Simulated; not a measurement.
The cell comes from COD entry 1539397, which wasn't checked; take it as a given geometry.

An input for YIn and the output that it gave: DFT, PBEsol, PAW with the program's default frozen-core files, scalar-relativistic.

Command: `dft run input.yaml --threads 1 --pin off --max-ram 3072MiB --backend cpu --events-out ev --progress --plain --runs-dir out` The run took 15 s on 1 thread of Arm Neoverse V1, on a shared host, peak memory 0.41 GiB.

```yaml
crystal:
  lattice:
    - [3.81, 0.0, 0.0]
    - [0.0, 3.81, 0.0]
    - [0.0, 0.0, 3.81]
  atoms:
    - { symbol: "Y", position: [0.5, 0.5, 0.5] }
    - { symbol: In, position: [0.0, 0.0, 0.0] }
kpoints:
  mp_grid: { grid: [10, 10, 10] }
  band_path:
    path:
      - [0.0, 0.0, 0.0]
      - [0.0, 0.5, 0.0]
      - [0.5, 0.5, 0.0]
      - [0.0, 0.0, 0.0]
      - [0.5, 0.5, 0.5]
      - [0.0, 0.5, 0.0]
      - [0.5, 0.5, 0.5]
      - [0.5, 0.5, 0.0]
    npoints: 14
scf:
  occupations: { method: fermi_dirac, width: 0.03 }
hamiltonian:
  xc: pbesol
  pseudopotentials: { kind: paw }
output:
  forces: true
  stress: true
  eigenvalues: true
  efg: { contact_densities: true }
  populations: true
  bader: true
  dos: { projected: true, de: 0.2, e_range: [-14, 8] }
  write_density: true
  write_potential: true
  elf: true
  volumetric_format: npy
```

The log:

```
Y, In: output.efg is read without spin–orbit coupling, which moves field gradients at and beside such atoms by some per cent and up to a factor of two; PAW files take it under magnetization.noncollinear and magnetization.spin_orbit
Engine: dft
Pseudopotentials: kind: paw
Pseudopotential: Y, paw, valence charge 11, recommended cutoff 420 eV (normal)
Pseudopotential: In, paw, valence charge 13, recommended cutoff 420 eV (normal)
Functional definition: PBEsol
  exchange = pbesol_x
  correlation = pbesol_c
Crystal: 2 atoms, lattice volume = 55.306 Å³
Basis set: ecut = 420 eV, 1045 PW (Γ), exchange–correlation on 54×54×54 points (8 copies of the dense FFT grid, shifted against one another)
Bands: 16, of which v1, the nominal top of the filled ones, is band 12 counted from 1 (11 counted from 0)
Symmetry: 48 space group operations
Space group: Pm-3m (ITA 221), of the structure as read, at distance tolerance 3.8e-5 Å
k-points: 56 of 1000
Non-local potential: Y, projectors of the file, l = 0: 3, l = 1: 2, l = 2: 2, l = 3: 1
Non-local potential: In, projectors of the file, l = 0: 2, l = 1: 2, l = 2: 2, l = 3: 2
PAW form: soft (Blöchl's): semilocal exchange-correlation on the pseudo side does not see the compensation charge
PAW frozen core: Y, regenerated for the run's functional, and the local potential with it (the file was generated under x = pbe(κ = 0.804, μ = 0.2195149727645171), c = pbe(β = 0.06672455060314922))
PAW frozen core: In, regenerated for the run's functional, and the local potential with it (the file was generated under x = pbe(κ = 0.804, μ = 0.2195149727645171), c = pbe(β = 0.06672455060314922))
PAW one-centre angular grid: Y, 590 points (default); XC on 64 Gauss nodes
PAW one-centre angular grid: In, 590 points (default); XC on 64 Gauss nodes
Initial density: superposition of atomic densities (neutral atoms: chi_scale 0, normalization atom), corrected by the library's trained network
Initial wavefunctions: pseudopotential atomic-orbital guess
Functional: x = pbesol(κ = 0.804, μ = 0.12345679012345678), c = pbesol(β = 0.046)
SCF iter   1: F=—  HF=-9321.541785 eV  |F-HF|=—  |Δ(HF+E_count)|=         —  Δρ=3.60e-3  dr2=1.14e-2  ethr=1.77e-3  ⟨swp⟩=5.9  Hψ=4437  notcnv=0
preconditioner: auto → Kerker (q_TF=auto, 2.374 Å⁻¹)  [metal: Δε(μ)=0.044 eV  Ē_g=15.450 eV  σ=0.030 eV  W_gap=0.32  n_scr=18 (ndim 8)  ℏωp=23.4 eV  f_vac=0.000  D(μ)=1.09/eV (n_scr^D=6)]
SCF iter   2: F=—  HF=-9321.537963 eV  |F-HF|=—  |Δ(HF+E_count)|=   3.82e-3  Δρ=1.74e-3  dr2=3.50e-3  ethr=4.75e-5  ⟨swp⟩=2.3  Hψ=1734  notcnv=0
SCF iter   3: F=—  HF=-9321.536978 eV  |F-HF|=—  |Δ(HF+E_count)|=   9.85e-4  Δρ=4.22e-4  dr2=1.55e-4  ethr=1.46e-5  ⟨swp⟩=2.4  Hψ=1480  notcnv=0
SCF iter   4: F=—  HF=-9321.536926 eV  |F-HF|=—  |Δ(HF+E_count)|=   5.25e-5  Δρ=1.10e-4  dr2=9.60e-6  ethr=6.46e-7  ⟨swp⟩=3.0  Hψ=1523  notcnv=0
SCF iter   5: F=—  HF=-9321.536926 eV  |F-HF|=—  |Δ(HF+E_count)|=   4.57e-7  Δρ=2.38e-5  dr2=1.85e-7  ethr=4.00e-8  ⟨swp⟩=2.0  Hψ=1349  notcnv=0
SCF iter   6: F=-9321.536926 eV  HF=-9321.536926 eV  |F-HF|=1.93e-10  |Δ(HF+E_count)|=   6.16e-8  Δρ=3.19e-6  dr2=4.26e-9  ethr=4.17e-10  ⟨swp⟩=8.1  Hψ=5552  notcnv=0
SCF 1 converged in 6 iterations: F = -9321.536926 eV  dr2 = 4.26e-9
  greatest PAW one-centre occupation: 0.992 electrons in one spin orbital (limit 2), on the Y atom at site 0 (counted from 0), in its partial waves of l = 0
NSCF: frozen V_eff on 99 k-points
SCF converged after 6 iterations
Free energy (F): -9321.536926 eV
Harris-Foulkes:  -9321.536926 eV  (|F-HF|=1.93e-10)
Internal energy: -9321.533856 eV  (E = F + TS)
E sigma→0 (E₀):  -9321.535391 eV
Entropy (-TS):   -0.003070 eV (-1.535 meV/atom)
Fermi energy:    10.591838 eV
--- Per-component energies (eV) ---
  E_band       = -131.003641
  E_kinetic    = 547.065631
  E_local      = -1672.189701  (includes V_loc(G=0)·N_el)
  E_nonlocal   = 418.225651
  E_hartree    = 614.758626
  E_xc         = -385.576305
  E_vxc        = -298.507971  (∫ρ·V_xc dr)
  E_paw        = -6855.898740  (= ΣΔE_a)
  E_vpaw       = -355.115659  (= ΣTr[D̂ρ^β])
  E_aug_tail   = 0.000028  (compensation charges beyond the density's cutoff)
  E_ewald      = -1988.303721
  E_core_change = 0.384675  (= ΣΔE_core)
  E_smearing   = -0.003070  (= −TS)
  E_closure    = 0.000000  (closes the sum)
  Σ components = -9321.536926   (vs F -9321.536926, Δ=0.00e0)
--- Forces (eV/Å), atoms counted from 1 ---
  atom   1  Y      0.00000000     0.00000000    -0.00000000
  atom   2  In     0.00000000    -0.00000000     0.00000000
  max |Σ_I F_I| component: 2.53e-29 eV/Å
--- Stress (GPa, compression-positive) ---
       -4.505347      -0.000000       0.000000
        0.000000      -4.505347       0.000000
        0.000000       0.000000      -4.505347
  P = ⅓ Tr σ = -4.5053 GPa (-45.053 kbar)
--- PAW observables at the nuclei: V_zz in 10²¹ V/m², potentials from the cell's mean, atoms counted from 1 ---
  atom   1  Y  V_zz =    +0.000000   η = 0.0000   by run symmetry: forbidden
            electrostatic potential = -5716.113347 V   contact ρ = 443150.205956 e/Å³
  atom   2  In V_zz =    +0.000000   η = 0.0000   by run symmetry: forbidden
            electrostatic potential = -7939.858103 V   contact ρ = 1131388.481659 e/Å³
--- Band table (eV; the first three rows and the last of 56) ---
  k-point 0: bands = ["-32.4397", "-12.3796", "-12.3796", "-12.3796", "-3.7804", "-3.7804", "-3.7052", "-3.7052", "-3.7052", "2.6729", "10.2631", "10.2631", "13.3829", "13.3829", "13.3829", "13.8610"]
  k-point 1: bands = ["-32.4387", "-12.3979", "-12.3784", "-12.3784", "-3.7793", "-3.7692", "-3.7072", "-3.7072", "-3.7046", "2.7949", "10.1088", "10.2992", "12.7833", "12.7833", "13.0177", "13.8661"]
  k-point 2: bands = ["-32.4361", "-12.4455", "-12.3750", "-12.3750", "-3.7762", "-3.7397", "-3.7122", "-3.7122", "-3.7029", "3.1526", "9.4280", "10.3983", "12.1193", "12.1193", "12.8702", "13.8796"]
  k-point 55: bands = ["-32.4092", "-12.5204", "-12.5204", "-12.5204", "-3.7542", "-3.7542", "-3.7542", "-3.5954", "-3.5954", "7.8860", "8.1783", "8.1783", "8.1783", "14.0714", "14.0714", "14.0714"]
--- Löwdin populations: 2 sites ---
  site symbol       q [e]
     0      Y     10.5150
     1     In     13.4462
  spilling = 0.001614 (of n_electrons = 24.000000)
--- Bader charges: 2 sites ---
  site symbol  charge [e]  shift [e]
     0      Y      1.2334     0.0000
     1     In     -1.2334     0.0000
  estimated error of the sums over rays = 1.9e-4 e
```
